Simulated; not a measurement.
LiCl (wurtzite, P6_3mc) under volume change, plane-wave PAW HSE06, shape and atoms relaxed at each volume.

| V (Å³/atom) | E − E(relaxed) (meV/atom) | P (GPa) | gap on the k-mesh (eV) |
|---|---|---|---|
| 18.729 | 15.8 | 2.95 | 7.69 |
| 19.347 | 6.6 | 1.81 | 7.56 |
| 19.964 | 1.6 | 0.84 | 7.44 |
| 20.582 | 0.0 | 0.01 | 7.33 |
| 21.199 | 1.4 | -0.70 | 7.22 |
| 21.817 | 5.3 | -1.31 | 7.12 |
| 22.434 | 11.4 | -1.83 | 7.03 |

Problem. What does a third-order Birch–Murnaghan fit give for V₀, B₀ and B′?

Solution. V₀ = 20.59 Å³/atom, B₀ = 25.5 GPa, B′ = 4.2.

Problem. How does the gap respond to pressure near equilibrium?

Solution. dE_g/d ln V ≈ -3.6 eV, so dE_g/dP = −(dE_g/d ln V)/B₀ ≈ 140 meV/GPa (for the gap sampled on this mesh).

The first step of the workflow began from a Materials Project structure, measured or hypothetical; the Crystallography Open Database copy checked does not list it. It is not the phase usual at ambient conditions (space group No. 225). The HSE06 relaxation kept the symmetry of its start; whether a distortion lowers the energy is not shown.

Potentials: the later of the program's two PAW sets.
